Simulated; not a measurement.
**Question.** ZrGeS in space group P4/nmm (No. 129; Zr on 2c, S on 2c, Ge on 2a) is relaxed with DFT-PBE with PAW potentials. What lattice parameters of the conventional cell result?

**Answer.** a = 3.651 Å, c = 8.079 Å.

**Question.** Give the free coordinates with the occupied sites.

**Answer.** In one choice of origin and axes:

| atom | site | symmetry | x | y | z |
|---|---|---|---|---|---|
| Zr | 2c | 4mm | 0.0000 | 0.5000 | 0.2761 |
| S | 2c | 4mm | 0.5000 | 0.0000 | 0.3789 |
| Ge | 2a | -4m2 | 0.0000 | 0.0000 | 0.0000 |

**Question.** Is it a metal or does it have a gap at this level?

**Answer.** No gap at this level.

The workflow started from an entry of the Crystallography Open Database (COD). Whether it is the stable phase at ambient conditions was not checked. The cell was relaxed with PBE under the symmetry of its start; whether a distortion lowers the energy is not shown. The run is not spin-polarised. Scalar-relativistic: spin–orbit coupling is off unless named, which matters more the heavier the elements.

Potentials: the later of the program's two PAW sets.
